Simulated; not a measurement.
SnS:
Space group Pnma (No. 62); a = 11.3455 Å, b = 3.9561 Å, c = 4.5535 Å, α = β = γ = 90.00°

```
atom  site  symmetry       x       y       z
----  ----  --------  ------  ------  ------
Sn      4c       .m.  0.1209  0.2500  0.1356
S       4c       .m.  0.3480  0.2500  0.0123
```

Relaxed with r²SCAN (plane waves, PAW). Indices refer to the conventional cell of Pnma, a = 11.345 Å, b = 3.956 Å, c = 4.554 Å, α = β = γ = 90.00°.

Simulate the powder diffraction pattern (Mo Kα, λ = 0.71073 Å; lines above 1 %) up to 2θ = 45°.

Simulated powder pattern, Mo Kα, λ = 0.71073 Å (kinematic, ideal powder, no thermal factors, no anomalous dispersion; the 30 strongest lines at most, above 1 %, up to 2θ = 45°):

| 2θ (°) | d (Å) | I/Imax (%) | hkl |
|---|---|---|---|
| 9.65 | 4.226 | 25 | (101) |
| 11.49 | 3.551 | 95 | (201) |
| 12.57 | 3.245 | 75 | (210) |
| 13.67 | 2.986 | 70 | (011) |
| 14.14 | 2.888 | 100 | (111) |
| 14.39 | 2.836 | 75 | (400) |
| 17.44 | 2.344 | 41 | (311) |
| 18.32 | 2.232 | 28 | (102) |
| 19.90 | 2.057 | 51 | (411) |
| 20.15 | 2.031 | 12 | (501) |
| 20.70 | 1.978 | 31 | (020) |
| 20.99 | 1.951 | 22 | (302) |
| 21.06 | 1.944 | 36 | (112) |
| 21.98 | 1.864 | 9.3 | (212) |
| 22.69 | 1.807 | 26 | (511) |
| 23.44 | 1.749 | 20 | (312) |
| 23.48 | 1.746 | 15 | (601) |
| 23.73 | 1.728 | 28 | (221) |
| 24.05 | 1.706 | 18 | (610) |
| 25.30 | 1.622 | 31 | (420) |
| 25.55 | 1.607 | 8.7 | (502) |
| 27.33 | 1.504 | 9.6 | (103) |
| 27.61 | 1.489 | 21 | (512) |
| 27.78 | 1.480 | 17 | (122) |
| 29.05 | 1.417 | 13 | (521)+(013) |
| 29.65 | 1.389 | 15 | (322) |
| 31.50 | 1.309 | 12 | (621) |
| 32.21 | 1.281 | 11 | (811) |
| 34.53 | 1.197 | 9.1 | (123) |
| 38.64 | 1.074 | 16 | (214) |

The r²SCAN relaxation kept the symmetry of its start. A crystal of weakly bound layers computed without a dispersion correction: the cell and the soft elastic constants depend strongly on that. Scalar-relativistic: spin–orbit coupling is off unless named, which matters more the heavier the elements.

Potentials: the earlier of the program's two PAW sets.
